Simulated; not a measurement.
Problem. B₂O₃ in space group P3_121 (No. 152; B on 6c, O on 6c, O on 3a) is relaxed with DFT-r²SCAN with PAW potentials. What lattice parameters of the conventional cell result?

Solution. a = 4.344 Å, c = 8.390 Å.

Problem. Give the free coordinates with the occupied sites.

Solution. In one choice of origin and axes:

```csv
atom,site,symmetry,x,y,z
B,6c,1,0.3974,0.1676,0.1086
O,6c,1,0.1439,0.5459,0.4620
O,3a,.2.,0.1598,0.1598,0.0000
```

Problem. Is it a metal or does it have a gap at this level?

Solution. A gap of 7.35 eV, indirect.

The workflow started from a Materials Project entry (that database holds measured and hypothetical structures alike); the Crystallography Open Database files this formula in space group No. 152, but the cells were not matched. Whether it is the stable phase at ambient conditions was not checked. The cell was relaxed with r²SCAN under the symmetry of its start; whether a distortion lowers the energy is not shown.

Potentials: the later of the program's two PAW sets.
